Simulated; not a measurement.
MgTe:
```
MgTe
1.0
    4.57661     0.00000     0.00000
   -2.28831     3.96346     0.00000
    0.00000     0.00000     7.45604
Mg Te
2 2
Direct
  0.66667   0.33333   0.00068
  0.33333   0.66667   0.50068
  0.66667   0.33333   0.62452
  0.33333   0.66667   0.12452
```

DFT-r²SCAN with PAW potentials gives a gap of 3.16 eV without spin–orbit coupling, maximum at Γ, minimum at Γ.

Task: What happens when spin–orbit coupling is switched on?

Result: The gap drops by 0.26 eV, to 2.90 eV; maximum at Γ, minimum at Γ.

Task: Give the electron effective mass with spin–orbit coupling.

Result: 0.18, 0.20, 0.20 mₑ (principal values).

Space group P6_3mc (wurtzite). The cell was relaxed with r²SCAN under the symmetry of its start; of distortions, only those at the zone centre were tested.

Potentials: the later of the program's two PAW sets.
